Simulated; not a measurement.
A relaxed cell of MnGeIr is given with its symmetry left out. The cell was found from a structure generator's guess, not taken from experiment.

Computed with DFT PBE, scalar-relativistic, plane waves, PAW. Cutoff 420 eV, Γ-centred mesh, Gaussian smearing, collinear spin.

```
Mn Ge Ir
1.0
     4.22122    0.00000    0.00000
    -2.11061    3.65568    0.00000
     0.00000    0.00000    2.90329
Mn Ge Ir
1 1 1
Direct
  0.00000 0.00000 0.00000
  0.66667 0.33333 0.50000
  0.33333 0.66667 0.50000
```

Formation energies are uncorrected and refer to the elements' standard structures at the same level.

Problem. Find its symmetry and describe it.

Solution. P-6m2 (No. 187). Conventional cell: a = 4.221 Å, c = 2.903 Å. Mn is surrounded by 6 Ge at 2.84 Å, 6 Ir at 2.84 Å and 2 Mn at 2.90 Å; Ge has 3 Ir at 2.44 Å, 6 Mn at 2.84 Å and 2 Ge at 2.90 Å; around Ir lie 3 Ge at 2.44 Å, 6 Mn at 2.84 Å and 2 Ir at 2.90 Å.

Problem. How far does it lie from the elements in energy?

Solution. −0.16 eV/atom. A negative formation energy is needed for stability but isn't enough: competing phases decide.

Problem. Is it a metal?

Solution. Yes, bands cross the Fermi level on the 12×12×16 mesh.

Problem. Which magnetic moments does it keep?

Solution. 1.21 μB per atom net, the space between the atoms included; by site: Mn 3.6; Ir 0.1 μB.

The last run used collinear spin, a 12×12×16 mesh (in the run's order of axes) for its 3-atom cell and Gaussian smearing of 0.10 eV. These runs have no spin–orbit coupling, which can matter for Ir. The magnetic state reached may not be the lowest. Symmetry constrained the relaxation, so the result can be a saddle point.

Wall-clock times with 3 atoms in the input, where recorded: PBE single point, 16 s; PBE cell relaxation, 2.5 min. They ran on one thread of Arm Neoverse V2. Launch command: `dft run input.yaml --threads 1 --pin off --max-ram 3072MiB --backend cpu --events-out ev --progress --plain --runs-dir out`. This isn't a like-for-like benchmark. The hosts were shared, so the times are rough. The program was a development build.
